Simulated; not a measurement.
Simulated powder pattern, Mo Kα, λ = 0.71073 Å (kinematic, ideal powder, no thermal factors, no anomalous dispersion; the 30 strongest lines at most, above 1 %, up to 2θ = 45°):

```csv
2θ (°),d (Å),I/Imax (%)
11.33,3.599,76
12.57,3.246,40
15.07,2.710,100
18.51,2.210,11
19.18,2.133,19
20.44,2.003,11
20.93,1.957,12
22.09,1.855,35
22.33,1.835,25
22.78,1.800,12
23.86,1.719,17
24.59,1.669,4.9
25.01,1.642,9.3
26.78,1.535,6.1
27.53,1.494,14
29.95,1.375,10
31.13,1.325,7.6
31.28,1.318,12
31.68,1.302,8.8
31.94,1.292,12
33.77,1.223,6.2
34.08,1.213,7.2
34.59,1.195,5.1
35.35,1.170,8.1
35.71,1.159,6.0
39.73,1.046,4.1
39.85,1.043,5.1
41.58,1.001,4.4
42.47,0.981,4.4
42.98,0.970,4.3
```

The pattern belongs to a structure relaxed with PBEsol (plane waves, PAW).

Task: Which of these materials gives this?
A) Br, molecular I2 type
B) B, α-B12
C) C, graphite
D) P, black phosphorus

Result: A, Br, molecular I2 type

Task: Give the lattice parameters.

Result: a = 7.198 Å, b = 4.020 Å, c = 8.532 Å.

Space group Cmce (molecular I2 type). The cell was relaxed with PBEsol under the symmetry of its start. The substance is a gas or liquid at ambient conditions; this is its low-temperature solid. A crystal of weakly bound units computed without a dispersion correction: the cell and the soft elastic constants depend strongly on that.

Potentials: the earlier of the program's two PAW sets. The files were generated under PBE; for other functionals the program regenerates the frozen cores, and for LDA and PBEsol the local potential too.
